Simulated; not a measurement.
**Fitting the LDA energy curve of AuIn2**

It takes space group Fm-3m (No. 225, cubic). Conventional cell: a = 6.502 Å, b = 6.502 Å, c = 6.502 Å, α = 90.00°, β = 90.00°, γ = 90.00°. Au (site symmetry m-3m) is surrounded by 8 In at 2.82 Å. Around In (site symmetry -43m) lie 4 Au at 2.82 Å.

The cell was scaled at fixed shape and fractions and run with an electronic-structure code, built-in PAW, cutoff 420 eV; LDA, k mesh 7 × 7 × 7 on the cell of 3 atoms, fermi-dirac occupations of 0.05 eV, no spin polarisation, no spin-orbit coupling. The potentials were made for PBE. Energies are those that the program minimises, any entropy of the smearing included. For a metal such a mesh isn't converged to the digits shown.

| V (Å³/atom) | energy over the lowest row (meV/atom) |
| --- | --- |
| 21.5322 | 12.811 |
| 21.9903 | 3.890 |
| 22.4484 | 0.000 |
| 22.9065 | 0.309 |
| 23.3647 | 4.319 |
| 23.8228 | ? |
| 24.2809 | 22.268 |

Q: Fit the third-order Birch-Murnaghan form, give V0, B0 and B′, and predict the energy left open.

A: With y = (V0/V)^(2/3), E = E0 + (9 V0 B0/16) [(y - 1)³ B′ + (y - 1)² (6 - 4y)]. Least squares through the rows shown give V0 = 22.6409 Å³/atom, E0 = -0.403 meV, B0 = 70.38 GPa (1 eV/Å³ = 160.218 GPa) and B′ = 5.04, with a largest miss of 0.062 meV, so B0 and B′ are loose. At V = 23.8228 the form with these constants gives 11.829 meV; the run gave 11.723 meV an atom.

A run of the LDA equation of state behind this (3 atoms in its input) needed 13 s (wall time) on one thread of Intel Xeon at 2.3 GHz. The host was shared with other jobs. The program was a development build.
